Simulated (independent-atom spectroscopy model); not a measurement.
## Ion backscattering of MgV₆O₁₅

Material: MgV₆O₁₅, density 3.344 g/cm³ (from a DFT-relaxed cell). Simulated ion backscattering from a thin film (Rutherford cross sections with L'Ecuyer screening, mean atomic weights, no energy loss or resonances); ideal resolution, and atoms about as light as the ion give no peak.

Conditions: 2 MeV ⁴He ions, scattering angle 150°.

```
energy (keV)  assignment  relative intensity  kinematic factor  cross section (b/sr)
         770           O                27.4            0.3848                0.0850
        1075          Mg                 4.4            0.5376                 0.204
        1491           V               100.0            0.7454                 0.776
```

Question: How do the shares of the listed intensity compare with the atomic fractions?

Answer: V: 75.9 % of the intensity, 27.3 % of the atoms; O: 20.8 % of the intensity, 68.2 % of the atoms; Mg: 3.3 % of the intensity, 4.5 % of the atoms. The Rutherford cross section grows roughly as Z².
